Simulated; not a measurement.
Co2Si in space group Pnma (No. 62; Co on 4c, Co on 4c, Si on 4c) at seven volumes, plane-wave PAW PBEsol, shape and atoms relaxed at each. One row is withheld.

```csv
V (Å³/atom),P (GPa)
9.329,29.66
9.637,18.04
9.944,8.25
10.252,0.00
10.559,-6.92
10.867,-12.59
11.174,?
```

Question: Fit the shown pressures and predict the withheld one.

Answer: P = (3/2)B₀(x^(7/2) − x^(5/2))[1 + (3/4)(B′ − 4)(x − 1)] with x = (V₀/V)^(2/3). Least squares on the six rows gives V₀ = 10.253 Å³/atom, B₀ = 250 GPa, B′ = 4.84. At V = 11.174, x = 0.9443 and P = -17.47 GPa. The run itself gave -17.19 GPa.

The cell was relaxed with PBEsol under the symmetry of its start. Magnetic state: ferromagnetic, the only order run, not a proven ground state.

Potentials: the earlier of the program's two PAW sets. The files were generated under PBE; for other functionals the program regenerates the frozen cores, and for LDA and PBEsol the local potential too.
